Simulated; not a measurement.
Question: ZrN (rock salt, space group No. 225) is relaxed with plane-wave PAW r²SCAN. What lattice parameters of the conventional cell result?

Answer: a = 4.586 Å.

Question: Is it a metal or does it have a gap at this level?

Answer: No gap at this level.

Space group Fm-3m (rock salt). The r²SCAN relaxation kept the symmetry of its start; of distortions, only those at the zone centre were tested. No spin polarisation was allowed. With an odd number of electrons in the cell and no spin polarisation, the count alone makes it a metal. Scalar-relativistic: spin–orbit coupling is off unless named, which matters more the heavier the elements.

Potentials: the later of the program's two PAW sets.
